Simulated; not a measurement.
## Run, SrFeO3

input.yaml

```yaml
crystal:
  lattice:
    - [3.907604, 0.0, 0.0]
    - [0.0, 3.907604, 0.0]
    - [0.0, 0.0, 3.907604]
  atoms:
    - { symbol: Fe, position: [0.5, 0.5, 0.5] }
    - { symbol: O, position: [0.5, 0.5, 0.0] }
    - { symbol: O, position: [0.0, 0.5, 0.5] }
    - { symbol: O, position: [0.5, 0.0, 0.5] }
    - { symbol: Sr, position: [0.0, 0.0, 0.0] }
  symmetry: { tolerance: 0.0003 }
kpoints:
  mp_grid: { grid: [9, 9, 9], shift: [0, 0, 0] }
  band_path:
    path:
      - [0.0, 0.0, 0.0]
      - [0.0, 0.5, 0.0]
      - [0.5, 0.5, 0.0]
      - [0.0, 0.0, 0.0]
      - [0.5, 0.5, 0.5]
      - [0.0, 0.5, 0.0]
      - [0.5, 0.5, 0.5]
      - [0.5, 0.5, 0.0]
    npoints: 8
magnetization:
  spin_polarized: false
scf:
  occupations: { method: fermi_dirac }
  lower_state_search: "off"
  max_iter: 200
hamiltonian:
  pseudopotentials: { kind: paw }
  xc: r2scan
basis:
  ecutwfc: 500
  fft_grid_basis: typed
output:
  forces: true
  stress: true
  eigenvalues: true
  bader: true
  populations: true
  elf: true
  write_potential: true
  volumetric_format: npy
  dos:
    e_range: [-12, 8]
    de: 0.05
    projected: { site_lists: { Fe: [Fe], O: [O], Sr: [Sr] } }
checkpoint:
  read: saved_state
```

The run starts from an earlier solution of this cell. 

Parts of the output:

```
Pseudopotentials: kind: paw
Pseudopotential: Fe, paw, valence charge 16, recommended cutoff 500 eV (meta_gga), Fe.paw
Pseudopotential: O, paw, valence charge 6, recommended cutoff 500 eV (meta_gga), O.paw
Pseudopotential: Sr, paw, valence charge 10, recommended cutoff 500 eV (meta_gga), Sr.paw
Functional definition: r2SCAN
  exchange = r2scan_x(k0 = k0, k1 = k1, a1 = a1)
  correlation = r2scan_c
Crystal: 5 atoms, lattice volume = 59.667 Å³
Basis set: ecut = 500 eV, 1503 PW (Γ), exchange–correlation on 120×120×120 points (64 copies of the dense FFT grid, shifted against one another)
Bands: 27, of which v1, the nominal top of the filled ones, is band 22 counted from 1 (21 counted from 0)
Symmetry: 48 space group operations
Space group: Pm-3m (ITA 221), of the structure as read, at distance tolerance 1.2e-3 Å
k-points: 35 of 729
Initial density: read from a saved state, or passed on in memory by an earlier SCF of this step, an earlier step, the calling program or the single point that the run made first
Functional: x = r2scan, c = r2scan; τ floored in thin density (d = 2e-4 eV/Å³)
SCF iter   1: F=-9748.4265 eV  Δρ=9.42e-3  dr2=4.69e-3  dr2_τ=8.21e-3
SCF iter   2: F=-9748.4255 eV  Δρ=5.51e-3  dr2=4.39e-3  dr2_τ=3.11e-3
SCF iter   3: F=-9748.4239 eV  Δρ=4.37e-3  dr2=5.87e-3  dr2_τ=1.30e-3
SCF iter   4: F=-9748.4288 eV  Δρ=2.83e-4  dr2=4.62e-5  dr2_τ=1.03e-5
SCF iter   5: F=-9748.4289 eV  Δρ=1.58e-4  dr2=2.35e-5  dr2_τ=5.97e-7
SCF iter   6: F=-9748.4289 eV  Δρ=6.61e-5  dr2=2.32e-6  dr2_τ=1.33e-7
SCF iter   7: F=-9748.4289 eV  Δρ=4.30e-5  dr2=9.30e-7  dr2_τ=2.77e-8
SCF iter   8: F=-9748.4289 eV  Δρ=2.06e-5  dr2=2.32e-7  dr2_τ=4.50e-9
SCF iter   9: F=-9748.4289 eV  Δρ=2.05e-6  dr2=2.49e-9  dr2_τ=1.41e-10
Free energy (F): -9748.4289 eV
Harris-Foulkes:  -9748.4289 eV  (|F-HF|=2.41e-9)
Internal energy: -9748.1816 eV  (E = F + TS)
E sigma→0 (E₀):  -9748.3052 eV
Entropy (-TS):   -0.2472 eV (-49.447 meV/atom)
Fermi energy:    9.4862 eV
--- Per-component energies (eV) ---
  E_band       = -427.5404
  E_kinetic    = 1113.1220
  E_local      = -4459.3912  (includes V_loc(G=0)·N_el)
  E_nonlocal   = 560.3223
  E_hartree    = 1717.9201
  E_xc         = -495.5886
  E_vxc        = -660.0919  (∫ρ·V_xc dr)
  E_paw        = -4565.4935  (= ΣΔE_a)
  E_vpaw       = -458.7693  (= ΣTr[D̂ρ^β])
  E_aug_tail   = 0.0032  (compensation charges beyond the density's cutoff)
  E_vtau       = 41.4205  (kinetic-family band-sum trace: ∫τ·v_τ [+ j·A + Jᵃ·Aᵃ] dr)
  E_ewald      = -3618.5446
  E_core_change = -0.5313  (= ΣΔE_core)
  E_smearing   = -0.2472  (= −TS)
--- Forces (eV/Å), atoms counted from 1 ---
  atom   1  Fe     0.0000     0.0000     0.0000
  atom   2  O      0.0000     0.0000     0.0000
  atom   3  O      0.0000     0.0000     0.0000
  atom   4  O      0.0000     0.0000     0.0000
  atom   5  Sr     0.0000     0.0000     0.0000
--- Stress (GPa, compression-positive) ---
      -17.2699       0.0000       0.0000
        0.0000     -17.2699       0.0000
        0.0000       0.0000     -17.2699
  P = ⅓ Tr σ = -17.2699 GPa (-172.699 kbar)
--- Löwdin populations: 5 sites ---
  site symbol       q [e]
     0     Fe     14.8326
     1      O      6.8623
     2      O      6.8623
     3      O      6.8623
     4     Sr      8.2745
  spilling = 0.0070 (of n_electrons = 44.0000)
--- Bader charges: 5 sites ---
  site symbol  charge [e]  shift [e]
     0     Fe      1.6983     0.0035
     1      O     -1.1163     0.0012
     2      O     -1.1163     0.0012
     3      O     -1.1163     0.0012
     4     Sr      1.6505     0.0000
```

Origin: a known structure type with other elements, at an estimated volume, so it need not be a known compound. Caveats: no spin polarisation, so a magnetic state may lie lower; atoms or cell far from equilibrium.

Cost: the run behind this (5 atoms in its input) needed 43 s on one thread (processor not recorded). The program was a development build.
